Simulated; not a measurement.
Fields on a plane of hypothetical NiO (CsCl type)

```xyz
2
Lattice="2.6123 0.0000 0.0000 0.0000 2.6123 0.0000 0.0000 0.0000 2.6123" Properties=species:S:1:pos:R:3 pbc="T T T"
Ni     0.0000     0.0000     0.0000
O      1.3061     1.3061     1.3061
```

The slice is a {100} plane (indices of the conventional cell) through the point (0.500, 0.500, 0.500) (fractional), spanned by u = [100] and v = [010] in vectors of this cell: u (2.61 Å) and v (2.61 Å, at 90° to u). It covers one period; positions are fractions (u, v).

Atoms on it: O at (0.00, 0.00).

Calculation: PBE (plane waves to 420 eV, PAW, scalar-relativistic). k mesh 18×18×18. Near the nuclei the fields are pseudised (PAW); where an atom keeps semicore shells as valence, they peak there. NiO is run spin-polarised and with no Hubbard U. NiO was placed on the CsCl prototype; in this space group it isn't among the measured cells at hand, so it is a hypothetical phase, unless it forms under other conditions. NiO was relaxed with its symmetry unable to fall. Relaxed NiO ends ferromagnetic. Other magnetic orders were not checked, so this need not be the ground state.

| v \ u | 0.00 | 0.12 | 0.25 | 0.38 | 0.50 | 0.62 | 0.75 | 0.88 |
|---|---|---|---|---|---|---|---|---|
| 0.88 | 0.7 | 0.5 | 0.0 | -0.5 | -0.8 | -0.5 | 0.0 | 0.5 |
| 0.75 | 0.2 | 0.0 | -0.3 | -0.6 | -0.8 | -0.6 | -0.3 | 0.0 |
| 0.62 | -0.5 | -0.5 | -0.6 | -0.7 | -0.7 | -0.7 | -0.6 | -0.5 |
| 0.50 | -0.8 | -0.8 | -0.8 | -0.7 | -0.7 | -0.7 | -0.8 | -0.8 |
| 0.38 | -0.5 | -0.5 | -0.6 | -0.7 | -0.7 | -0.7 | -0.6 | -0.5 |
| 0.25 | 0.2 | 0.0 | -0.3 | -0.6 | -0.8 | -0.6 | -0.3 | 0.0 |
| 0.12 | 0.7 | 0.5 | 0.0 | -0.5 | -0.8 | -0.5 | 0.0 | 0.5 |
| 0.00 | 0.9 | 0.7 | 0.2 | -0.5 | -0.8 | -0.5 | 0.2 | 0.7 |

Values: log₁₀ of the valence density in e/Å³. The scale is logarithmic, as a density can span decades between atoms and voids.

```
|xxxxxxxxxxxxx%@@@@@%xxxxxxxxxxxx|
|xxxxxxxxxxxxx%@@@@@%xxxxxxxxxxxx|
|xxxxxxxxxxxx#%@@@@@%#xxxxxxxxxxx|
|xxxxxxxxxxxx#%%%@%%%#xxxxxxxxxxx|
|xxxxxxxxxxxx#%#%%%#%#xxxxxxxxxxx|
|xxxxxxxxxxx*#########*xxxxxxxxxx|
|xxxxxxxxxxx***********xxxxxxxxxx|
|xxxxxxxxxx+**+++++++**+xxxxxxxxx|
|xxxxxxxxx+++++=====+++++xxxxxxxx|
|xxxxxxxx++++==-----==++++xxxxxxx|
|xxxxxx***++=--:::::--=++***xxxxx|
|xxx####**+=--::...::--=+**####xx|
|%%%%%%#*++=-:.......:-=++*#%%%%%|
|@@@@%##*+=-::.     .::-=+*##%@@@|
|@@@@%%#*+=-:..     ..:-=+*#%%@@@|
|@@@@@%#*+=-:..     ..:-=+*#%@@@@|
|@@@@%%#*+=-:..     ..:-=+*#%%@@@|
|@@@@%##*+=-::.     .::-=+*##%@@@|
|%%%%%%#*++=-:.......:-=++*#%%%%%|
|xxx####**+=--::...::--=+**####xx|
|xxxxxx***++=--:::::--=++***xxxxx|
|xxxxxxxx++++==-----==++++xxxxxxx|
|xxxxxxxxx+++++=====+++++xxxxxxxx|
|xxxxxxxxxx+**+++++++**+xxxxxxxxx|
|xxxxxxxxxxx***********xxxxxxxxxx|
|xxxxxxxxxxx*#########*xxxxxxxxxx|
|xxxxxxxxxxxx#%#%%%#%#xxxxxxxxxxx|
|xxxxxxxxxxxx#%%%@%%%#xxxxxxxxxxx|
|xxxxxxxxxxxx#%@@@@@%#xxxxxxxxxxx|
|xxxxxxxxxxxxx%@@@@@%xxxxxxxxxxxx|
|xxxxxxxxxxxxx%@@@@@%xxxxxxxxxxxx|
|xxxxxxxxxxxxx%@@@@@%xxxxxxxxxxxx|
```
Scale: ten equal steps from 7.52 (start of ' ') to 12.04 (end of '@'), in the order ' .:-=+*#%@'. Values: electrostatic potential energy of an electron, from the cell's mean, in eV. The map has 32 points along u (one character each, u = 0 at the left) and 32 along v (v = 0 in the bottom row). Points within 1 Å of a nucleus are blanked (x), as the pseudised field means little there. The zero, the cell's mean, hangs on the PAW cores.
